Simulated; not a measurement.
PaRe (CsCl-type structure)

Computed with an electronic-structure code (plane waves, PAW, 500 eV cutoff): r²SCAN, scalar-relativistic, collinear spin, 10×10×10 k-mesh, Gaussian smearing of 0.05 eV. The datasets are the program's generated set soft_2.

```
Pa Re
1.0
     3.45234    0.00000    0.00000
     0.00000    3.45234    0.00000
     0.00000    0.00000    3.45234
Pa Re
1 1
Direct
  0.00000 0.00000 0.00000
  0.50000 0.50000 0.50000
```

The cell came from substitution into a structure type; no database entry of this phase was matched, which doesn't show that none exists.

Magnetic state: non-magnetic, site spin moments none.

**Question.** Which orbitals carry the states at the Fermi level, and how many states are there?

**Answer.** Within 0.1 eV of it: Pa 5f 52 %, Re 5d 22 %, Pa 6d 21 % (shares among the projected shells; no valence p shell of Pa is among them; no valence p shell of Re is among them). The density of states at the Fermi level is about 2.1 states/eV per cell, averaged over 0.3 eV.

Density of states (tetrahedra, averaged over 0.3 eV; states/eV per cell of 2 atoms; energy in eV from the Fermi level):

```csv
E (eV),DOS
-5.80,0.2
-5.50,0.4
-5.20,0.6
-4.90,0.9
-4.60,1.4
-4.30,1.7
-4.00,2.2
-3.70,2.5
-3.40,2.1
-3.10,2.0
-2.80,3.7
-2.50,2.6
-2.20,1.7
-1.90,1.9
-1.60,3.2
-1.30,5.1
-1.00,2.9
-0.70,1.7
-0.40,1.6
-0.10,1.8
0.20,2.8
0.50,4.1
0.80,4.4
1.10,5.4
1.40,5.4
1.70,6.4
2.00,12.3
2.30,4.5
2.60,4.2
2.90,3.0
3.20,2.4
```

No spin–orbit coupling, a notable omission for heavy elements. The run wasn't fully tested for a lower electronic state.

The run behind this (2 atoms in its input, 3 SCF iterations) took 42 s of wall time on 2 threads (processor not recorded). The program was a development build.
